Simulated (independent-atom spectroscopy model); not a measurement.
Photoelectron survey of Li₆CoCl₈

Material: Li₆CoCl₈, density 2.364 g/cm³ (from a cell in the Crystallography Open Database). Simulated survey. Each area is atoms × Dirac-Hartree-Slater cross section × dipole angular factor (unpolarised light) × TPP-2M mean free path, with flat transmission and tabulated elemental binding energies, so there are no chemical shifts. The TPP-2M gap parameter is set to 0, which shortens the paths if the solid is an insulator. Listed are full shells bound by more than 14 eV, with kinetic energy above 150 eV and area above 1 % of the strongest (a doublet is listed only if both partners pass the cuts on binding and kinetic energy, and then whole if its stronger partner passes 1 %); Auger lines and the 2s levels of N, O and F are left out, and shallow levels are bands in real solids.

Conditions: photon energy 1486.7 eV, 45° between source and analyser.

```
binding energy (eV)  assignment  relative intensity
               18.0       Cl 3s                12.0
               54.7       Li 1s                 2.7
               58.9    Co 3p3/2                10.9
               59.9    Co 3p1/2                 5.7
              101.0       Co 3s                 6.4
              200.0    Cl 2p3/2               100.0
              202.0    Cl 2p1/2                51.2
              270.0       Cl 2s                96.3
              778.1    Co 2p3/2                62.0
              793.2    Co 2p1/2                31.7
              925.1       Co 2s                19.3
```

**Question.** How do the shares of the listed intensity compare with the atomic fractions?

**Answer.** Cl: 65.2 % of the intensity, 53.3 % of the atoms; Co: 34.1 % of the intensity, 6.7 % of the atoms; Li: 0.7 % of the intensity, 40.0 % of the atoms. Subshell cross sections and mean free paths differ from peak to peak.
